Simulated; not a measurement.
From formation energies to a reaction energy: BaGe3W2

These are results of DFT PBE, scalar-relativistic, plane waves, PAW, not measurements. All cells share a 420 eV cutoff and Γ-centred k meshes spaced at most about 0.3 Å⁻¹ (about 0.25 or finer for metals, 2π included). No spin polarisation.

Energies over the elements count from the elements' standard structures at the same level, with no fitted energy shifts.

Temperature and zero-point effects are left out. Spin–orbit coupling, which can matter for W, is left out.

A trial structure of BaGe3W2 (reached from: CeB2Ru3 type (P6/mmm); relaxed: space group P6/mmm (No. 191), a = 6.929 Å, c = 3.213 Å) has a formation energy of 0.318 eV/atom. At its composition the lowest mixture among the elements and 11 reference phases computed alike (known compounds that weren't computed, and may change it: Ba7Ge39) consists of these:

```csv
phase,source,ΔE_f (eV/atom)
Ge (solid),element,-0.003
W (solid),element,0.000
BaGe2 (Pnma),Materials Project,-0.551
```

The lowest database cell of Ge (-0.003) lies slightly below the reference, hence the non-zero entry.

Question: Write the balanced decomposition and find its energy per atom, per formula unit and per mole of formula units.

Answer: Balancing Ba, Ge and W gives BaGe3W2 → Ge + 2 W + BaGe2. The left side holds 6 atoms, and the products take 1/6 (Ge), 2/6 (W) and 3/6 (BaGe2) of them. The mixture therefore lies at 1/6 × (-0.003) + 2/6 × (0.000) + 3/6 × (-0.551) = -0.276 eV/atom. The reaction energy is -0.276 − (0.318) = -0.594 eV/atom. Times 6 atoms that is -3.564 eV per BaGe3W2, and times 96.485 it is -344 kJ per mole of BaGe3W2. Decomposition is downhill, so the trial structure is unstable against this mixture.
